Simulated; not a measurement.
Start of a relaxation, Co over the place (1/6, 1/6) of the surface cell, counted from the highest slab atom, its height relaxed (CaPb, P4/mmm (No. 123), (0 0 1) face):

```yaml
crystal:
  lattice:
    - [3.52747, 0.00000, 0.00000]
    - [0.00000, 3.52747, 0.00000]
    - [0.00000, 0.00000, 25.88449]
  atoms:
    - { symbol: Pb, position: [0.50000, 0.50000, 0.32838] }
    - { symbol: Ca, position: [0.00000, 0.00000, 0.41704] }
    - { symbol: Pb, position: [0.50000, 0.50000, 0.50349] }
    - { symbol: Ca, position: [0.00000, 0.00000, 0.58281] }
    - { symbol: Co, position: [0.16667, 0.16667, 0.69562] }
```

Theory: DFT PBEsol, scalar-relativistic, plane waves, PAW. Settings: cutoff 420 eV, Γ-centred mesh 8×8×1 on the computed 5-atom cell, Gaussian smearing of 0.10 eV; collinear spin from starting moments 0 0 0 0 3 μB. The cell repeats along c with a dipole correction in the vacuum.

Atoms 1, 2, 3, 4 (counted from 1) are held. Atom 5 may move along c only. The cell is fixed. Force threshold 0.02 eV/Å.

```
step E − E_final (eV) largest force (eV/Å)
   1             0.129                 0.558
   2             0.038                 0.354
   3             0.018                 0.259
   4             0.001                 0.048
   5             0.000                 0.003
```

Q: What is the final structure?

A:
```xyz
5
Lattice="3.5275 0.0000 0.0000 0.0000 3.5275 0.0000 0.0000 0.0000 25.8845" Properties=species:S:1:pos:R:3 pbc="T T T"
Pb    1.7637    1.7637    8.5000
Ca    0.0000    0.0000   10.7948
Pb    1.7637    1.7637   13.0325
Ca    0.0000    0.0000   15.0857
Co    0.5879    0.5879   17.6144
```


Spin-orbit coupling is left out, which matters for the bands of heavy elements.

Wall times: PBEsol cell relaxation (2 atoms), 17 s; PBEsol relaxation (2 runs, 4 to 5 atoms), 32 s to 3.3 min each. They ran on one thread (processor not recorded). Launch command: `dft run input.yaml --threads 1 --pin off --max-ram 3072MiB --backend cpu --events-out ev --progress --plain --runs-dir out`. Each time covers all that its run computed. The program was a development build.
